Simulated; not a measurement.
Input:

Input:
```yaml
crystal:
  lattice:
    - [4.3844468999, 0.0, 0.0]
    - [-2.19222345, 3.7970423969, 0.0]
    - [0.0, 0.0, 7.1542139484]
  atoms:
    - { symbol: Cd, position: [0.6666666667, 0.3333333333, 0.5000313453] }
    - { symbol: Cd, position: [0.3333333333, 0.6666666667, 0.0000313453] }
    - { symbol: Se, position: [0.6666666667, 0.3333333333, 0.8758286547] }
    - { symbol: Se, position: [0.3333333333, 0.6666666667, 0.3758286547] }
kpoints:
  mp_grid: { grid: [7, 7, 4] }
basis: { xc_grid: 2 }
hamiltonian:
  xc: pbe
  pseudopotentials: { paw: { folder: ./paw }, kind: paw }
scf:
  occupations: { method: gaussian, width: 0.01 }
relax:
  f_tol: 0.01
  max_steps: 60
  cell: { stress_tol: 0.008 }
output: { eigenvalues: true }
```

Output (shortened):

```
Pseudopotential: Cd, paw, valence charge 20
Pseudopotential: Se, paw, valence charge 16
Functional definition: PBE
Crystal: 4 atoms, lattice volume = 119.103 Å³
Basis set: ecut = 420 eV, 2333 PW (Γ), exchange–correlation on 60×60×96 points (8 copies of the dense FFT grid, shifted against one another)
Bands: 44, of which v1, the nominal top of the filled ones, is band 36 counted from 1 (35 counted from 0)
Symmetry: 12 space group operations
Space group: P63mc (ITA 186), of the structure as read, at distance tolerance 4.9e-5 Å
k-points: 24 of 196 (time reversal used)
SCF iter   1: F=—  HF=-27450.869175 eV  |F-HF|=—  |Δ(HF+E_count)|=         —  Δρ=5.00e-2  dr2=2.99e0  ethr=3.10e-3  ⟨swp⟩=6.4  Hψ=3923  notcnv=0
preconditioner: auto → Resta (q_TF=auto, 2.509 Å⁻¹)
SCF iter   2: F=—  HF=-27449.850627 eV  |F-HF|=—  |Δ(HF+E_count)|=    1.02e0  Δρ=1.80e-2  dr2=2.77e-1  ethr=3.10e-3  ⟨swp⟩=3.0  Hψ=1835  notcnv=0  defer=72
SCF iter   3: F=—  HF=-27449.758807 eV  |F-HF|=—  |Δ(HF+E_count)|=   9.18e-2  Δρ=7.99e-3  dr2=5.09e-2  ethr=3.85e-4  ⟨swp⟩=3.0  Hψ=1912  notcnv=0  defer=72
SCF iter   4: F=—  HF=-27449.750057 eV  |F-HF|=—  |Δ(HF+E_count)|=   8.75e-3  Δρ=1.17e-3  dr2=3.66e-3  ethr=7.07e-5  ⟨swp⟩=2.3  Hψ=1918  notcnv=0  defer=73
SCF iter   5: F=—  HF=-27449.750530 eV  |F-HF|=—  |Δ(HF+E_count)|=   4.72e-4  Δρ=6.08e-4  dr2=5.44e-4  ethr=5.08e-6  ⟨swp⟩=2.0  Hψ=1774  notcnv=0  defer=73
SCF iter   6: F=—  HF=-27449.750952 eV  |F-HF|=—  |Δ(HF+E_count)|=   4.22e-4  Δρ=2.45e-4  dr2=1.14e-4  ethr=7.56e-7  ⟨swp⟩=2.0  Hψ=1774  notcnv=0  defer=73
SCF iter   7: F=—  HF=-27449.751185 eV  |F-HF|=—  |Δ(HF+E_count)|=   2.33e-4  Δρ=4.97e-5  dr2=3.92e-6  ethr=1.58e-7  ⟨swp⟩=2.0  Hψ=1534  notcnv=0  defer=73
SCF iter   8: F=—  HF=-27449.751214 eV  |F-HF|=—  |Δ(HF+E_count)|=   2.93e-5  Δρ=1.06e-5  dr2=1.62e-7  ethr=5.44e-9  ⟨swp⟩=2.0  Hψ=1692  notcnv=0  defer=73
SCF iter   9: F=-27449.751215 eV  HF=-27449.751215 eV  |F-HF|=2.63e-8  |Δ(HF+E_count)|=   6.75e-7  Δρ=2.07e-6  dr2=8.42e-9  ethr=1.39e-10  ⟨swp⟩=10.5  Hψ=5257  notcnv=0
SCF 1 converged in 9 iterations: F = -27449.751215 eV  dr2 = 8.42e-9
relax step   1: F+E_penalty+E_count = -27449.75121515 eV  Δ(F+E_penalty+E_count) = +0.000e0 eV  max|allowed force component| = 4.332e-4 eV/Å  Δτ_max = 0.0000 Å  P = -0.026 GPa  Ω = 119.103 Å³  (9 SCF iters, dr2 threshold 1.00e-7 eV, accepted)
Crystal: 4 atoms, lattice volume = 119.006 Å³
iter 1 solved again at ethr=4.02e-9 eV; its pass at ethr=3.10e-3 eV (dr2=2.90e-6 eV) is discarded
SCF iter   1: F=—  HF=-27449.751251 eV  |F-HF|=—  |Δ(HF+E_count)|=         —  Δρ=2.76e-5  dr2=1.11e-6  ethr=4.02e-9  ⟨swp⟩=2.8  Hψ=4568  notcnv=0
preconditioner: auto → Resta (q_TF=auto, 2.509 Å⁻¹)
SCF iter   2: F=—  HF=-27449.751234 eV  |F-HF|=—  |Δ(HF+E_count)|=   1.65e-5  Δρ=1.50e-5  dr2=2.68e-7  ethr=1.54e-9  ⟨swp⟩=2.0  Hψ=1416  notcnv=0
SCF iter   3: F=—  HF=-27449.751234 eV  |F-HF|=—  |Δ(HF+E_count)|=   2.88e-8  Δρ=3.98e-6  dr2=3.65e-8  ethr=3.73e-10  ⟨swp⟩=2.3  Hψ=1687  notcnv=0
SCF iter   4: F=—  HF=-27449.751234 eV  |F-HF|=—  |Δ(HF+E_count)|=   1.05e-8  Δρ=1.69e-6  dr2=7.50e-9  ethr=5.07e-11  ⟨swp⟩=2.0  Hψ=1728  notcnv=0
SCF iter   5: F=-27449.751234 eV  HF=-27449.751234 eV  |F-HF|=1.56e-9  |Δ(HF+E_count)|=   7.65e-9  Δρ=6.27e-7  dr2=6.10e-10  ethr=3.15e-12  ⟨swp⟩=4.0  Hψ=3461  notcnv=0
SCF 2 converged in 5 iterations: F = -27449.751234 eV  dr2 = 6.10e-10
relax step   2: F+E_penalty+E_count = -27449.75123416 eV  Δ(F+E_penalty+E_count) = -1.901e-5 eV  max|allowed force component| = 1.615e-4 eV/Å  Δτ_max = 0.0001 Å  P = +0.011 GPa  Ω = 119.006 Å³  energy of the carried Pulay correction = +1.369e-5 eV  (5 SCF …
Crystal: 4 atoms, lattice volume = 119.034 Å³
iter 1 solved again at ethr=3.55e-10 eV; its pass at ethr=3.10e-3 eV (dr2=2.56e-7 eV) is discarded
SCF iter   1: F=—  HF=-27449.751247 eV  |F-HF|=—  |Δ(HF+E_count)|=         —  Δρ=8.23e-6  dr2=8.82e-8  ethr=3.55e-10  ⟨swp⟩=2.8  Hψ=4375  notcnv=0
preconditioner: auto → Resta (q_TF=auto, 2.509 Å⁻¹)
SCF iter   2: F=—  HF=-27449.751231 eV  |F-HF|=—  |Δ(HF+E_count)|=   1.63e-5  Δρ=4.51e-6  dr2=2.02e-8  ethr=1.23e-10  ⟨swp⟩=2.0  Hψ=1776  notcnv=0
SCF iter   3: F=—  HF=-27449.751231 eV  |F-HF|=—  |Δ(HF+E_count)|=   4.53e-9  Δρ=1.05e-6  dr2=2.16e-9  ethr=2.80e-11  ⟨swp⟩=2.1  Hψ=1728  notcnv=0
SCF iter   4: F=—  HF=-27449.751231 eV  |F-HF|=—  |Δ(HF+E_count)|=  1.46e-10  Δρ=4.55e-7  dr2=4.12e-10  ethr=3.00e-12  ⟨swp⟩=2.0  Hψ=1728  notcnv=0
SCF iter   5: F=-27449.751231 eV  HF=-27449.751231 eV  |F-HF|=5.46e-11  |Δ(HF+E_count)|=  1.60e-10  Δρ=1.47e-7  dr2=3.77e-11  ethr=1.00e-12  ⟨swp⟩=4.0  Hψ=3328  notcnv=0
SCF 3 converged in 5 iterations: F = -27449.751231 eV  dr2 = 3.77e-11
relax step   3: F+E_penalty+E_count = -27449.75123116 eV  Δ(F+E_penalty+E_count) = +2.996e-6 eV  max|allowed force component| = 8.956e-6 eV/Å  Δτ_max = 0.0000 Å  P = +0.000 GPa  Ω = 119.034 Å³  energy of the carried Pulay correction = +9.735e-6 eV  (5 SCF …
Crystal: 4 atoms, lattice volume = 119.034 Å³
iter 1 solved again at ethr=1.24e-7 eV; its pass at ethr=3.10e-3 eV (dr2=8.93e-5 eV) is discarded
SCF iter   1: F=—  HF=-27449.751219 eV  |F-HF|=—  |Δ(HF+E_count)|=         —  Δρ=1.41e-6  dr2=7.28e-10  ethr=1.24e-7  ⟨swp⟩=3.1  Hψ=7141  notcnv=0
preconditioner: auto → Resta (q_TF=auto, 2.509 Å⁻¹)
SCF iter   2: F=—  HF=-27449.751220 eV  |F-HF|=—  |Δ(HF+E_count)|=   6.30e-7  Δρ=7.46e-7  dr2=2.46e-10  ethr=1.01e-12  ⟨swp⟩=3.2  Hψ=2788  notcnv=0
SCF iter   3: F=—  HF=-27449.751220 eV  |F-HF|=—  |Δ(HF+E_count)|=  1.46e-10  Δρ=4.55e-7  dr2=9.09e-11  ethr=1.00e-12  ⟨swp⟩=1.0  Hψ=1056  notcnv=0
SCF iter   4: F=—  HF=-27449.751220 eV  |F-HF|=—  |Δ(HF+E_count)|=  1.09e-10  Δρ=4.39e-8  dr2=2.13e-12  ethr=1.00e-12  ⟨swp⟩=1.0  Hψ=1056  notcnv=0
SCF iter   5: F=-27449.751220 eV  HF=-27449.751220 eV  |F-HF|=0.00e0  |Δ(HF+E_count)|=  7.28e-12  Δρ=2.26e-8  dr2=8.72e-13  ethr=1.00e-12  ⟨swp⟩=5.0  Hψ=3804  notcnv=0
SCF 4 converged in 5 iterations: F = -27449.751220 eV  dr2 = 8.72e-13
relax step   4: F+E_penalty+E_count = -27449.75121973 eV  Δ(F+E_penalty+E_count) = +1.143e-5 eV  max|allowed force component| = 9.820e-6 eV/Å  Δτ_max = 0.0000 Å  P = +0.000 GPa  Ω = 119.034 Å³  stress off target by 5.71e-4 GPa  SCF on the basis re-selected at …
basis re-selected at this cell: Δ(F+E_penalty+E_count) = +1.143e-5 eV, ΔP = +0.000 GPa vs the last step
the relaxation is at rest under the 12 symmetry operations that the run kept from its start: a minimum is not shown …
SCF converged after 5 iterations
Stability not checked: this state was not tested for a lower state beside it, because too few of the mixer's solves of this state at the end of the SCF gave a …
Free energy (F): -27449.751220 eV
Harris-Foulkes:  -27449.751220 eV  (|F-HF|=0.00e0)
Internal energy: -27449.751220 eV  (E = F + TS)
E sigma→0 (E₀):  -27449.751220 eV
Fermi energy:    6.793849 eV
--- Per-component energies (eV) ---
  E_band       = -1839.835222
  E_kinetic    = 1101.152847
  E_local      = -13535.492660  (includes V_loc(G=0)·N_el)
  E_nonlocal   = -468.205254
  E_hartree    = 6563.229809
  E_xc         = -482.920670
  E_vxc        = -572.294621  (∫ρ·V_xc dr)
  E_paw        = -12459.061023  (= ΣΔE_a)
  E_vpaw       = -1491.455020  (= ΣTr[D̂ρ^β])
  E_aug_tail   = -0.000151  (compensation charges beyond the density's cutoff)
  E_ewald      = -8168.454116
  E_smearing   =  0.000000  (= −TS)
  E_closure    =  0.000000  (closes the sum)
  Σ components = -27449.751220   (vs F -27449.751220, Δ=0.00e0)
  [band-id]    e_kinetic+e_local+e_nonlocal+2·e_hartree+e_vxc+e_vpaw+e_augmentation_tail = -1839.835242   (vs E_band -1839.835222, Δ=-2.02e-5)
--- Forces (eV/Å), atoms counted from 1 ---
  atom   1  Cd     0.00000000     0.00000000    -0.00000982
  atom   2  Cd     0.00000000     0.00000000    -0.00000982
  atom   3  Se     0.00000000     0.00000000     0.00000982
  atom   4  Se     0.00000000     0.00000000     0.00000982
  max |Σ_I F_I| component: 5.33e-9 eV/Å
--- Stress (GPa, compression-positive) ---
       -0.000108       0.000000       0.000000
        0.000000      -0.000108       0.000000
        0.000000       0.000000       0.000571
  P = ⅓ Tr σ = 0.0001 GPa (0.001 kbar)
--- Band table (eV; the first three rows and the last of 24) ---
  k-point 0: bands = ["-95.0150", "-95.0150", "-56.0777", "-56.0777", "-56.0777", "-56.0777", "-56.0776", "-56.0775", "-40.0262", "-40.0262", "-40.0257", "-40.0257", "-40.0256", "-40.0256", "-40.0231", "-40.0231", "-40.0230", "-40.0230", "-5.7760", "-5.4459", …
  k-point 1: bands = ["-95.0150", "-95.0150", "-56.0777", "-56.0777", "-56.0777", "-56.0777", "-56.0776", "-56.0775", "-40.0262", "-40.0262", "-40.0257", "-40.0257", "-40.0257", "-40.0257", "-40.0231", "-40.0231", "-40.0230", "-40.0230", "-5.7273", "-5.4936", …
  k-point 2: bands = ["-95.0150", "-95.0150", "-56.0777", "-56.0777", "-56.0777", "-56.0777", "-56.0776", "-56.0776", "-40.0262", "-40.0262", "-40.0257", "-40.0257", "-40.0257", "-40.0257", "-40.0231", "-40.0231", "-40.0231", "-40.0231", "-5.6100", "-5.6100", …
  k-point 23: bands = ["-95.0150", "-95.0150", "-56.0779", "-56.0779", "-56.0778", "-56.0778", "-56.0775", "-56.0775", "-40.0262", "-40.0262", "-40.0257", "-40.0257", "-40.0257", "-40.0257", "-40.0231", "-40.0231", "-40.0230", "-40.0230", "-5.3754", …
--- Relaxed structure (3 steps of the walk, 3 accepted, 1 SCFs on fresh bases) ---
  F+E_penalty+E_count = -27449.75121973 eV   max|allowed force component| = 9.820e-6 eV/Å   (the final SCF, on the basis selected at the relaxed cell)
  cell:  # Å, volume = 119.0340 Å³
    - [4.38322725584596, 2.8859668300033456e-11, 0.0]
    - [-2.191613627947973, 3.7959861541085247, 0.0]
    - [0.0, 0.0, 7.15405726906679]
  atoms:
    - { symbol: Cd, position: [0.6666666666666667, 0.33333333333333337, 0.5000506943970273] }
    - { symbol: Cd, position: [0.33333333333333337, 0.6666666666666669, 5.069439702713751e-5] }
    - { symbol: Se, position: [0.6666666666666667, 0.33333333333333337, 0.875809305602973] }
    - { symbol: Se, position: [0.33333333333333337, 0.6666666666666669, 0.3758093056029729] }
```

Cost: very roughly 40 core-seconds on shared cores.

Space group P6_3mc (wurtzite). Symmetry was held in the PBE relaxation. Scalar-relativistic: spin–orbit coupling is off unless named, which matters more the heavier the elements.

Potentials: the earlier of the program's two PAW sets.

The program is a plane-wave DFT code.
